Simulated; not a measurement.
AlGa₃N₄:
```cif
data_AlGa3N4
_chemical_formula_sum 'Ga3 N4 Al1'
_space_group_name_H-M_alt 'P 1'
_space_group_IT_number 1
_cell_length_a 3.16467
_cell_length_b 3.16467
_cell_length_c 10.28331
_cell_angle_alpha 90.000
_cell_angle_beta 90.000
_cell_angle_gamma 120.000
loop_
_space_group_symop_operation_xyz
  'x, y, z'
loop_
_atom_site_label
_atom_site_type_symbol
_atom_site_fract_x
_atom_site_fract_y
_atom_site_fract_z
_atom_site_occupancy
Ga1 Ga 0.66667 0.33333 0.00288 1
N1 N 0.66667 0.33333 0.19292 1
Ga2 Ga 0.00000 0.00000 0.25549 1
N2 N 0.00000 0.00000 0.44560 1
Ga3 Ga 0.66667 0.33333 0.50855 1
N3 N 0.66667 0.33333 0.69911 1
Al1 Al 0.00000 0.00000 0.75487 1
N4 N 0.00000 0.00000 0.93926 1
```

Relaxed with PBEsol.

Task: Which orbitals make up the states near the band edges in DFT-PBEsol with PAW potentials?

Result: Top 1 eV of the valence band: N 2p 89 %, Ga 4p 6 %. Bottom 1 eV of the conduction band: N 2s 39 %, Ga 4s 29 %, N 2p 16 %, Ga 4p 8 %. Projections are on Löwdin-orthogonalised atomic valence shells; empty p or d shells of many metals are not among them.

Task: Tabulate the density of states.

Result: States/eV per cell of 8 atoms, in 0.25 eV bins, energy from the valence-band maximum.

```
E (eV)  total  N 2p  Ga 4p  Ga 4s
------  -----  ----  -----  -----
-7.85    0.00  0.00   0.00   0.00
-7.60    0.00  0.00   0.00   0.00
-7.35    0.00  0.00   0.00   0.00
-7.10    0.00  0.00   0.00   0.00
-6.85    0.15  0.08   0.02   0.03
-6.60    1.42  0.77   0.18   0.38
-6.35    2.99  1.64   0.34   0.81
-6.10    3.99  2.21   0.39   1.07
-5.85    4.98  2.78   0.44   1.26
-5.60    2.41  1.37   0.22   0.50
-5.35    2.00  1.14   0.18   0.32
-5.10    3.53  2.10   0.29   0.37
-4.85    3.02  1.79   0.28   0.29
-4.60    2.03  1.20   0.26   0.16
-4.35    1.81  1.10   0.26   0.13
-4.10    3.36  2.16   0.55   0.23
-3.85    2.76  1.80   0.43   0.17
-3.60    2.75  1.82   0.41   0.16
-3.35    3.06  2.08   0.46   0.15
-3.10    3.77  2.64   0.56   0.15
-2.85    3.91  2.82   0.56   0.14
-2.60    4.41  3.27   0.62   0.12
-2.35    4.92  3.75   0.66   0.11
-2.10    5.17  4.02   0.65   0.10
-1.85    5.66  4.54   0.63   0.08
-1.60    6.97  5.73   0.72   0.08
-1.35    7.48  6.31   0.73   0.06
-1.10    5.10  4.38   0.45   0.03
-0.85    3.58  3.13   0.27   0.02
-0.60    2.50  2.24   0.15   0.01
-0.35    1.60  1.47   0.07   0.00
-0.10    0.68  0.64   0.02   0.00
0.15     0.00  0.00   0.00   0.00
0.40     0.00  0.00   0.00   0.00
0.65     0.00  0.00   0.00   0.00
0.90     0.00  0.00   0.00   0.00
1.15     0.00  0.00   0.00   0.00
1.40     0.00  0.00   0.00   0.00
1.65     0.00  0.00   0.00   0.00
1.90     0.00  0.00   0.00   0.00
2.15     0.00  0.00   0.00   0.00
2.40     0.01  0.00   0.00   0.00
2.65     0.04  0.00   0.00   0.01
2.90     0.08  0.01   0.01   0.02
3.15     0.13  0.02   0.01   0.03
3.40     0.18  0.04   0.02   0.04
3.65     0.22  0.05   0.03   0.05
3.90     0.31  0.07   0.05   0.06
4.15     0.80  0.11   0.18   0.13
4.40     1.49  0.19   0.37   0.22
4.65     2.09  0.29   0.59   0.31
4.90     3.11  0.42   0.98   0.42
5.15     3.87  0.56   1.24   0.44
5.40     4.07  0.60   1.34   0.44
5.65     3.37  0.51   1.17   0.37
5.90     3.54  0.58   1.17   0.41
6.15     3.03  0.52   0.87   0.41
6.40     3.02  0.54   0.82   0.46
6.65     2.06  0.43   0.51   0.37
6.90     2.05  0.49   0.48   0.45
7.15     2.88  0.68   0.72   0.69
```

Space group P3m1. The start of the workflow was typed in or built on a structure type; neither database checked (COD, Materials Project) lists it. Its standing as an ambient phase is unchecked. The PBEsol relaxation kept the symmetry of its start; whether a distortion lowers the energy is not shown. Spin–orbit coupling is left out wherever it is not named.

Potentials: the earlier of the program's two PAW sets. The files were generated under PBE; for other functionals the program regenerates the frozen cores, and for LDA and PBEsol the local potential too.
